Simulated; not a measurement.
**Is this HfBr2F2 stable against decomposition?**

Method: DFT PBE, scalar-relativistic, plane waves, PAW. Settings: cutoff 420 eV, Γ-centred meshes spaced at most about 0.3 Å⁻¹, and about 0.25 Å⁻¹ or finer for metals (2π included), Gaussian smearing. No spin polarisation.

Energies over the elements count from the elements' standard structures at the same level (F₂ as a molecule), with no fitted energy shifts. The references include crystalline Br.

Temperature and zero-point effects are left out. Weakly bound directions are ill-defined at this level, which has no dispersion term (HfBr2F2 I4/mmm, HfBr4 Pa-3). These runs have no spin–orbit coupling, which can matter for Hf. The reference form of Br is held partly by dispersion forces, which this level lacks.

The competitors are the elements and 4 reference phases of this chemical system (from databases or known types: BrF3, BrF5, HfBr4, HfF4), relaxed at the same level; other known phases may be missing.

The candidate was reached from: SmGe2Rh2 type (I4/mmm).

```
CELL_PARAMETERS angstrom
-1.65646 1.65646 7.85923
1.65646 -1.65646 7.85923
1.65646 1.65646 -7.85923
ATOMIC_POSITIONS crystal
Hf 0.00000 0.00000 0.00000
Br 0.39457 0.39457 0.00000
Br 0.60543 0.60543 0.00000
F 0.75000 0.25000 0.50000
F 0.25000 0.75000 0.50000
```

Question: Into what would it decompose?

Answer: Its formation energy is -0.616 eV/atom. The lowest competing mixture at this composition is this:

| phase | space group | source | share of atoms | ΔE_f (eV/atom) |
| --- | --- | --- | --- | --- |
| HfBr4 | Pa-3 (No. 205) | Materials Project | 0.5000 | -1.379 |
| HfF4 | C2/c (No. 15) | Materials Project | 0.5000 | -3.710 |

The mixture lies at -2.545 eV/atom, and the candidate lies 1.93 eV/atom above it. The candidate matches no cell in the subsets of the Crystallography Open Database and the Materials Project at hand. The margin is far too high for a likely synthesis.
